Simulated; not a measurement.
Se:
```
Se
1.0
    3.70558     0.00000     0.00000
   -1.85279     3.20913     0.00000
    0.00000     0.00000    33.00000
Se
3
Direct
  0.66667   0.33333   0.45260
  0.00000   0.00000   0.50000
  0.33333   0.66667   0.54740
```
Free-standing layer in the xy plane with vacuum along z and no interaction between images.

Relaxed with r²SCAN+D4. DFT-r²SCAN+D4 with PAW potentials gives a gap of 0.89 eV.

Problem. What gap does HSE06 give on the same cell (PAW)?

Solution. 1.13 eV, 0.24 eV more. The hybrid was solved on a coarser mesh and at special points; its gap is the smallest among all of these.

| k | v1 r²SCAN+D4 | c1 r²SCAN+D4 | v1 HSE06 | c1 HSE06 |
|---|---|---|---|---|
| Γ | -0.58 | 0.89 | -0.59 | 1.13 |
| M | -0.92 | 1.73 | ? | ? |
| K | -0.66 | 2.66 | ? | ? |

Problem. Top valence (v1) and lowest conduction level (c1) in eV from each method's valence maximum (which need not be a listed point): supply the withheld HSE06 values.

Solution. 
- K, v1 HSE06: -0.72
- K, c1 HSE06: 3.06
- M, v1 HSE06: -0.96
- M, c1 HSE06: 2.04

Cost on shared cores: the r²SCAN+D4 run (SCF on a 12×12×1 mesh, then bands and DOS) about 110 core-seconds (a rough figure), the HSE06 run (SCF on 9×9×1, then a few points) roughly 7 core-minutes; the tasks are unlike.

Space group P-3m1 (α-tellurene (1T)-type). The layer was typed in or built on a layer type; whether it exists free-standing was not checked. The r²SCAN+D4 relaxation kept the symmetry of its start; whether a distortion lowers the energy is not shown. Scalar-relativistic: spin–orbit coupling is off unless named, which matters more the heavier the elements.

Potentials: the later of the program's two PAW sets.
